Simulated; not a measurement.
Input file for the program:

Input:
```yaml
crystal:
  lattice:
    - [4.3464085591, 0.0, 0.0]
    - [-2.1732042795, 3.7641002274, 0.0]
    - [0.0, 0.0, 7.141350131]
  atoms:
    - { symbol: Cd, position: [0.6666666667, 0.3333333333, 0.4721949965] }
    - { symbol: Cd, position: [0.0, 0.0, 0.024892069] }
    - { symbol: Te, position: [0.0, 0.0, 0.6310143714] }
    - { symbol: S, position: [0.6666666667, 0.3333333333, 0.1198985632] }
kpoints:
  mp_grid: { grid: [11, 11, 6] }
  band_path:
    path:
      - [[0.0, 0.0, 0.0], [0.5, 0.0, 0.0], [0.3333333333, 0.3333333333, 0.0], [0.0, 0.0, 0.0], [0.0, 0.0, 0.5], [0.5, 0.0, 0.5], [0.3333333333, 0.3333333333, 0.5], [0.0, 0.0, 0.5]]  # Γ-M-K-Γ-A-L-H-A
      - [[0.5, 0.0, 0.5], [0.5, 0.0, 0.0]]  # L-M
      - [[0.3333333333, 0.3333333333, 0.5], [0.3333333333, 0.3333333333, 0.0]]  # H-K
    npoints: 12
basis: { xc_grid: 2 }
hamiltonian:
  xc: pbesol
  pseudopotentials: { kind: paw }
scf:
  n_extra_bands: 8
  convergence: { dr2_threshold: 0.0000000001 }
  occupations: { method: gaussian, width: 0.05 }
checkpoint: { write: metal.run }
output:
  forces: true
  stress: true
  eigenvalues: true
  cutoff_correction: 700 eV
  dos:
    e_range: [-15.0, 12.0]
    de: 0.05
    nscf_kmesh: { grid: [17, 17, 9] }
    projected: { site_lists: { cell: [Cd, S, Te] } }
```

Output (shortened):

```
Pseudopotential: Cd, paw, valence charge 20
Pseudopotential: Te, paw, valence charge 16
Pseudopotential: S, paw, valence charge 6
Functional definition: PBEsol
Crystal: 4 atoms, lattice volume = 116.835 Å³
Basis set: ecut = 420 eV, 2297 PW (Γ), exchange–correlation on 60×60×96 points (8 copies of the dense FFT grid, shifted against one another)
Bands: 39, of which v1, the nominal top of the filled ones, is band 31 counted from 1 (30 counted from 0)
Symmetry: 6 space group operations
Space group: P3m1 (ITA 156), of the structure as read, at distance tolerance 4.9e-5 Å
k-points: 84 of 726 (time reversal used)
SCF iter   1: F=—  HF=-24156.376043 eV  |F-HF|=—  |Δ(HF+E_count)|=         —  Δρ=4.63e-3  dr2=3.40e-2  ethr=1.77e-3  ⟨swp⟩=7.2  Hψ=13792  notcnv=0  defer=49
preconditioner: auto → Resta (q_TF=auto, 2.455 Å⁻¹)
SCF iter   2: F=—  HF=-24156.366919 eV  |F-HF|=—  |Δ(HF+E_count)|=   9.12e-3  Δρ=1.69e-3  dr2=5.17e-3  ethr=5.48e-5  ⟨swp⟩=2.2  Hψ=5456  notcnv=0  defer=166
SCF iter   3: F=—  HF=-24156.365848 eV  |F-HF|=—  |Δ(HF+E_count)|=   1.07e-3  Δρ=4.49e-4  dr2=3.17e-4  ethr=8.34e-6  ⟨swp⟩=2.0  Hψ=4557  notcnv=0  defer=166
SCF iter   4: F=—  HF=-24156.365943 eV  |F-HF|=—  |Δ(HF+E_count)|=   9.52e-5  Δρ=1.56e-4  dr2=5.10e-5  ethr=5.11e-7  ⟨swp⟩=2.2  Hψ=4582  notcnv=0  defer=166
SCF iter   5: F=—  HF=-24156.365962 eV  |F-HF|=—  |Δ(HF+E_count)|=   1.84e-5  Δρ=5.30e-5  dr2=5.33e-6  ethr=8.23e-8  ⟨swp⟩=2.0  Hψ=4503  notcnv=0  defer=166
SCF iter   6: F=—  HF=-24156.365957 eV  |F-HF|=—  |Δ(HF+E_count)|=   5.07e-6  Δρ=2.28e-5  dr2=5.86e-7  ethr=8.60e-9  ⟨swp⟩=2.0  Hψ=4543  notcnv=0  defer=166
SCF iter   7: F=—  HF=-24156.365957 eV  |F-HF|=—  |Δ(HF+E_count)|=   6.55e-7  Δρ=7.29e-6  dr2=8.39e-8  ethr=9.45e-10  ⟨swp⟩=2.0  Hψ=5241  notcnv=0  defer=166
SCF iter   8: F=—  HF=-24156.365957 eV  |F-HF|=—  |Δ(HF+E_count)|=   8.97e-8  Δρ=2.12e-6  dr2=6.96e-9  ethr=1.35e-10  ⟨swp⟩=2.0  Hψ=4538  notcnv=0  defer=166
SCF iter  11: F=-24156.365957 eV  HF=-24156.365957 eV  |F-HF|=7.28e-12  |Δ(HF+E_count)|=  2.55e-11  Δρ=8.57e-8  dr2=1.16e-11  ethr=1.00e-12  ⟨swp⟩=4.1  Hψ=10265  notcnv=0
SCF 1 converged in 11 iterations: F = -24156.365957 eV  dr2 = 1.16e-11
NSCF: frozen V_eff on 111 k-points
NSCF: frozen V_eff on 261 k-points
SCF converged after 11 iterations
Free energy (F): -24156.365957 eV
Harris-Foulkes:  -24156.365957 eV  (|F-HF|=7.28e-12)
Internal energy: -24156.365815 eV  (E = F + TS)
E sigma→0 (E₀):  -24156.365886 eV
Entropy (-TS):   -0.000143 eV (-0.036 meV/atom)
Estimated correction to a cutoff of 700 eV: -0.004958 eV
Fermi energy:    7.686696 eV
--- Per-component energies (eV) ---
  E_band       = -1296.322080
  E_kinetic    = 1296.717563
  E_local      = -9472.396589  (includes V_loc(G=0)·N_el)
  E_nonlocal   = -205.620036
  E_hartree    = 4591.583234
  E_xc         = -569.699944
  E_vxc        = -632.709352  (∫ρ·V_xc dr)
  E_paw        = -13197.222327  (= ΣΔE_a)
  E_vpaw       = -1465.479987  (= ΣTr[D̂ρ^β])
  E_aug_tail   = -0.000151  (compensation charges beyond the density's cutoff)
  E_ewald      = -6600.848248
  E_core_change = 1.120684  (= ΣΔE_core)
  E_smearing   = -0.000143  (= −TS)
  E_closure    =  0.000000  (closes the sum)
  Σ components = -24156.365957   (vs F -24156.365957, Δ=0.00e0)
  [band-id]    e_kinetic+e_local+e_nonlocal+2·e_hartree+e_vxc+e_vpaw+e_augmentation_tail = -1296.322086   (vs E_band -1296.322080, Δ=-5.67e-6)
--- Forces (eV/Å), atoms counted from 1 ---
  atom   1  Cd     0.00000000     0.00000000    -0.00054198
  atom   2  Cd     0.00000000     0.00000000    -0.00023159
  atom   3  Te     0.00000000     0.00000000     0.00073147
  atom   4  S      0.00000000     0.00000000     0.00004163
  max |Σ_I F_I| component: 4.78e-7 eV/Å
--- Stress (GPa, compression-positive) ---
       -0.000173       0.000000       0.000000
        0.000000      -0.000173       0.000000
        0.000000       0.000000       0.001322
  P = ⅓ Tr σ = 0.0003 GPa (0.003 kbar)
--- Band table (eV; the first three rows and the last of 84) ---
  k-point 0: bands = ["-94.5868", "-94.3879", "-55.7058", "-55.6757", "-55.6757", "-55.4920", "-55.4920", "-55.4676", "-28.3815", "-28.3698", "-28.3698", "-28.3408", "-28.3408", "-5.2523", "-3.5986", "-0.9200", "-0.9200", "-0.8507", "-0.6672", "-0.6672", …
  k-point 1: bands = ["-94.5868", "-94.3879", "-55.7058", "-55.6757", "-55.6757", "-55.4920", "-55.4920", "-55.4676", "-28.3815", "-28.3698", "-28.3698", "-28.3408", "-28.3408", "-5.2458", "-3.6024", "-0.9196", "-0.9196", "-0.8367", "-0.6724", "-0.6724", …
  k-point 2: bands = ["-94.5868", "-94.3879", "-55.7058", "-55.6757", "-55.6757", "-55.4920", "-55.4920", "-55.4676", "-28.3815", "-28.3698", "-28.3698", "-28.3408", "-28.3408", "-5.2326", "-3.6102", "-0.9187", "-0.9187", "-0.7905", "-0.6817", "-0.6817", …
  k-point 83: bands = ["-94.5868", "-94.3879", "-55.7058", "-55.6758", "-55.6758", "-55.4921", "-55.4921", "-55.4676", "-28.3808", "-28.3701", "-28.3698", "-28.3403", "-28.3399", "-4.9836", "-3.2133", "-0.7853", "-0.7749", "-0.7156", "-0.6134", "-0.5910", …
```

Cost: about 2.5 core-minutes (a rough figure) on shared cores.

The first step of the workflow began from a Materials Project structure, measured or hypothetical; the Crystallography Open Database copy checked does not list it. Its standing as an ambient phase is unchecked. The cell was relaxed with PBEsol under the symmetry of its start; of distortions, only those at the zone centre were tested. Spin–orbit coupling is left out wherever it is not named.

Potentials: the later of the program's two PAW sets.

The program is a plane-wave DFT code.
